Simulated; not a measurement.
Relaxed CoPdO₂ (delafossite type, space group R-3m):

```xyz
4
Lattice="1.4074 0.8126 5.8774 -1.4074 0.8126 5.8774 0.0000 -1.6252 5.8774" Properties=species:S:1:pos:R:3 pbc="T T T"
Pd     0.0000     0.0000     0.0000
Co     0.0000     0.0000     8.8161
O      0.0000     0.0000     1.9853
O      0.0000     0.0000    15.6470
```

Scan: atom 2 (Co, nearest neighbour O at 1.884 Å; its periodic images, 2.8 Å or more away, move with it) is displaced along Cartesian z, direction (0.000, 0.000, 1.000) in Cartesian axes, by s. The other atoms stay.

Calculation: PBEsol (plane waves to 420 eV, PAW, scalar-relativistic). k mesh 13×13×13 (Γ-centred), Fermi-Dirac smearing 0.05 eV. The energy includes the smearing's −TS. With partly filled bands, energies and forces of such displacements shift with the k mesh and the smearing. CoPdO2 is run without spin polarisation and with no Hubbard U. CoPdO2, usually written PdCoO2, is a known metallic delafossite; the cell here was built from the prototype and relaxed, not taken from a measurement. CoPdO2 was relaxed with its symmetry unable to fall. ΔE is measured from the undisplaced structure.

Successive frames, forces in eV/Å:

```csv
frame,ΔE (meV/cell),F on Pd1,F on Co2,F on O3,F on O4
s = 0.000 Å,0,"(0.000, 0.000, 0.000)","(0.000, 0.000, 0.000)","(0.000, 0.000, -0.006)","(0.000, 0.000, 0.006)"
s = 0.114 Å,177,"(0.000, 0.000, 0.267)","(0.000, 0.000, -3.105)","(0.000, 0.000, 1.244)","(0.000, 0.000, 1.594)"
s = 0.228 Å,701,"(0.000, 0.000, 0.583)","(0.000, 0.000, -5.995)","(0.000, 0.000, 2.121)","(0.000, 0.000, 3.291)"
```

Q: What are the energy and the forces in the next frame, s = 0.342 Å?

A: ΔE (meV/cell) = 1501.

```csv
atom,Fx,Fy,Fz
Pd1,0.000,0.000,1.045
Co2,0.000,0.000,-7.762
O3,0.000,0.000,2.386
O4,0.000,0.000,4.330
```

(A displaced cell: forces are minus the slopes of the energy, force constants its curvatures, and phonons follow from these.)
